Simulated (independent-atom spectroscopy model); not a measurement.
**Ion backscattering of La₃Cu₄P₄O₂**

Material: La₃Cu₄P₄O₂, density 6.225 g/cm³ (from a DFT-relaxed cell). Simulated ion backscattering from a thin film (Rutherford cross sections with L'Ecuyer screening, mean atomic weights, no energy loss or resonances); ideal resolution, and atoms about as light as the ion give no peak.

Conditions: 1 MeV ⁴He ions, scattering angle 170°.

```
energy (keV)  assignment  relative intensity  kinematic factor  cross section (b/sr)
         362           O                 1.2            0.3625                 0.296
         597           P                 9.1            0.5970                  1.14
         779          Cu                34.8            0.7785                  4.35
         892          La               100.0            0.8919                  16.7
```

Q: How do the shares of the listed intensity compare with the atomic fractions?

A: La: 68.9 % of the intensity, 23.1 % of the atoms; Cu: 24.0 % of the intensity, 30.8 % of the atoms; P: 6.3 % of the intensity, 30.8 % of the atoms; O: 0.8 % of the intensity, 15.4 % of the atoms. The Rutherford cross section grows roughly as Z².
